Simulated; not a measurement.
This input for CrB-type ThP was spoiled on purpose:

```yaml
crystal:
  lattice:
    - [1.8901033124, -5.5109679366, 0.0]
    - [1.8901033124, 5.5109679366, 0.0]
    - [0.0, 0.0, 4.4236475543]
  atoms:
    - { symbol: th, position: [0.8726752408, 0.1273247592, 0.25] }
    - { symbol: Th, position: [0.1273247592, 0.8726752408, 0.75] }
    - { symbol: P, position: [0.6099862428, 0.3900137572, 0.25] }
    - { symbol: P, position: [0.3900137572, 0.6099862428, 0.75] }
basis:
  ecutwfc: 420
  ecutrho_ratio: 4
kpoints:
  mp_grid: { grid: [8, 8, 8] }
hamiltonian:
  xc: pbesol
scf:
  occupations: { method: gaussian, width: 0.05 }
  max_iter: 75
output:
  forces: true
  stress: true
```

Launched as:
```sh
dft run input.yaml --threads 4 --pin off --max-ram 4096MiB --backend cpu --events-out ev --progress --plain --runs-dir out
```

What is wrong with it?

An unknown element. Against the sound input: crystal.atoms[0].symbol: "Th" → "th" (the cap on iterations is only a precaution).

What the program printed:

```
Error: YAML parse error: error: line 7 column 17: `th` is not an element symbol (H … Og, case-exact)
```

The input was refused before any iteration. Cost: 0.01 s on 4 threads of Arm Neoverse V2 (shared host), peak memory 0.06 GiB. The run before the change (PBEsol, 420 eV, 8×8×8 mesh) gave:

```tsv
run	P (GPa)	gap on the mesh (eV)	cell moment (μB)	largest force component (eV/Å)
sound	0.0	metal	–	0.008
```

This is a trial structure; measured cells of the compound in the Crystallography Open Database are in space group Fm-3m (rock salt).
